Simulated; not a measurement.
A relaxed structure of MgB$_{2}$. Space group P6/mmm (No. 191), AFLOW prototype AB2_hP3_191_a_d (C32, as in AlB2). Calculation: PBE (plane waves to 420 eV, PAW, scalar-relativistic).

```xyz
3
Lattice="3.0743 0.0000 0.0000 -1.5372 2.6624 0.0000 0.0000 0.0000 3.5275" Properties=species:S:1:pos:R:3 pbc="T T T"
Mg     0.0000     0.0000     0.0000
B      1.5372     0.8875     1.7638
B      0.0000     1.7750     1.7638
```

| Property | Result |
|---|---|
| Volume per atom | 9.62 Å³ |
| Band gap | zero (metallic) |
| Density of states at the Fermi level | about 0.23 states/eV/atom (0.05 eV Fermi–Dirac broadening, 17×17×13 k-mesh) |
| Shortest distances | B–B 1.77 Å; B–Mg 2.50 Å; Mg–Mg 3.07 Å |
| k-mesh | 17×17×13 |

Band energies at high-symmetry points (eV from the Fermi level; labels of this space group; no spin-orbit coupling), from −5 eV up to 3.3 eV:

| point | energies |
|---|---|
| Γ | -2.95 0.42 0.42 1.64 |
| M | -2.13 0.22 3.10 |
| K | 1.81 1.81 |
| A | 0.78 0.78 |
| L | -3.51 -1.85 -1.25 |
| H | -1.96 -1.96 |

No spin polarisation in the result.

The run could not lose the symmetry of its start; a randomly shaken copy of 3 atoms returns to this structure.

All atoms sit on sites fixed by symmetry, so only the cell could relax.
